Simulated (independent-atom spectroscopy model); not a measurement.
## Li₂P₂PdO₇: electron backscattering and penetration

Material: Li₂P₂PdO₇, density 3.235 g/cm³ (from a DFT-relaxed cell). Monte Carlo simulation with 6000 electron tracks, free-atom Dirac elastic cross sections and the Joy-Luo stopping power; no straggling, secondaries or channelling.

Input settings:

```yaml
task: "sem"
elements: ["Li", "P", "Pd", "O"]
counts: [2, 2, 1, 7]
density: 3.235   # g/cm^3
beam_energy: [7, 25, 30]   # keV
tilt: 45   # deg
```

Beam tilt 45° from the normal.

```
beam (keV)  backscatter coefficient  mean exit energy / beam energy  depth holding 99 % of tracks (nm)  median deposition depth (nm)  radius holding 90 % of exits (nm)
         7                     0.31                            0.68                                450                           130                                290
        25                     0.33                            0.69                               3800                          1100                               2500
        30                     0.33                            0.69                               5100                          1500                               3400
```

Run: 1.6 s of CPU time on 1 thread of Intel(R) Xeon(R) Processor @ 2.60GHz (shared host), peak memory 0.87 GiB.
